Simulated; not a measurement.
Rb2O (anti-fluorite)

```yaml
crystal:
  lattice:
    - [-2.36408, 2.36622, 3.34483]
    - [2.36408, -2.36622, 3.34483]
    - [2.36408, 2.36622, -3.34483]
  atoms:
    - { symbol: Rb, position: [0.25001, 0.75001, 0.50000] }
    - { symbol: Rb, position: [0.74999, 0.24999, 0.50000] }
    - { symbol: O, position: [0.00000, 0.00000, 0.00000] }
```

The slice is a {110} plane (indices of the conventional cell) through the point (0.000, 0.000, 0.000) (fractional), spanned by u = [011] and v = [110] in vectors of this cell: u (4.73 Å) and v (6.69 Å, at 90° to u). It covers one period; positions are fractions (u, v).

Level of theory: PBEsol (plane waves to 420 eV, PAW, scalar-relativistic). k mesh 10×10×10. Near the nuclei the fields are pseudised (PAW); where an atom keeps semicore shells as valence, they peak there. Rb2O was relaxed with its symmetry unable to fall. The relaxation of Rb2O began in Pnnm and ended in this group.

Question: What is the valence density on the shortest Rb–O line in this plane (2.90 Å), at its minimum between the atoms?

Answer: 0.13 e/Å³.

Question: What is the ELF at the density minimum of the shortest Rb–O line in this plane (2.90 Å)?

Answer: 0.1.

Question: Predict the map of the electrostatic potential energy of an electron, from the cell's mean on the slice.

Answer: 
```
|xxxxx98754322345789xxxx|
|xxxxx98642000024689xxxx|
|xxxx9864100000014689xxx|
|xxx997510xxxxxx015799xx|
|99997520xxxxxxxx0257999|
|99986400xxxxxxxx0046899|
|8887520xxxxxxxxxx025788|
|7776420xxxxxxxxxx024677|
|6665410xxxxxxxxxx014566|
|66554200xxxxxxxx0024556|
|55544200xxxxxxxx0024455|
|555443200xxxxxx00234455|
|55554432000000002344555|
|55555443210000123445555|
|55555444332222334445555|
|55555544433333344455555|
|55555444332222334445555|
|55555443210000123445555|
|55554432000000002344555|
|555443200xxxxxx00234455|
|55544200xxxxxxxx0024455|
|66554200xxxxxxxx0024556|
|6665410xxxxxxxxxx014566|
|7776420xxxxxxxxxx024677|
|8887520xxxxxxxxxx025788|
|99986400xxxxxxxx0046899|
|99997520xxxxxxxx0257999|
|xxx997510xxxxxx015799xx|
|xxxx9864100000014689xxx|
|xxxxx98642000024689xxxx|
|xxxxx98754322345789xxxx|
|xxxxx99764333346799xxxx|
```
Scale: ten equal steps from 2.00 (start of '0') to 10.21 (end of '9'), in the order '0123456789'. Values: electrostatic potential energy of an electron, from the cell's mean, in eV. The map has 23 points along u (one character each, u = 0 at the left) and 32 along v (v = 0 in the bottom row). Points within 1 Å of a nucleus are blanked (x), as the pseudised field means little there. Values under 2 eV are set to 2. The zero, the cell's mean, hangs on the PAW cores.
